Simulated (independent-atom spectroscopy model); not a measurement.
# Photoelectron survey of Nd₃Si₂S₈Br

Material: Nd₃Si₂S₈Br, density 4.115 g/cm³ (from a DFT-relaxed cell). Simulated survey. Each area is atoms × Dirac-Hartree-Slater cross section × dipole angular factor (unpolarised light) × TPP-2M mean free path, with flat transmission and tabulated elemental binding energies, so there are no chemical shifts. The TPP-2M gap parameter is set to 0, which shortens the paths if the solid is an insulator. At this photon energy non-dipole terms are ignored and TPP-2M is extrapolated. Listed are full shells bound by more than 14 eV, with kinetic energy above 150 eV and area above 1 % of the strongest (a doublet is listed only if both partners pass the cuts on binding and kinetic energy, and then whole if its stronger partner passes 1 %); Auger lines and the 2s levels of N, O and F are left out, and shallow levels are bands in real solids.

Conditions: photon energy 9251.7 eV, 60° between source and analyser.

Peaks as binding energy (eV) (assignment, relative intensity): 21.1 (Nd 5p, 1.9), 37.5 (Nd 5s, 1.1), 120.5 (Nd 4d, 4.6), 182.0 (Br 3p3/2, 1.0), 189.0 (Br 3p1/2, 0.56), 224.6 (Nd 4p3/2, 8.3), 230.9 (S 2s, 5.4), 243.3 (Nd 4p1/2, 4.9), 257.0 (Br 3s, 1.6), 319.2 (Nd 4s, 6.1), 980.4 (Nd 3d5/2, 12.9), 1003.3 (Nd 3d3/2, 9.5), 1297.0 (Nd 3p3/2, 35.4), 1403.0 (Nd 3p1/2, 20.5), 1550.0 (Br 2p3/2, 6.2), 1575.0 (Nd 3s, 22.4), 1596.0 (Br 2p1/2, 3.5), 1782.0 (Br 2s, 8.8), 1839.0 (Si 1s, 10.1), 2472.0 (S 1s, 63.2), 6208.0 (Nd 2p3/2, 100.0), 6722.0 (Nd 2p1/2, 51.1), 7126.0 (Nd 2s, 33.5).
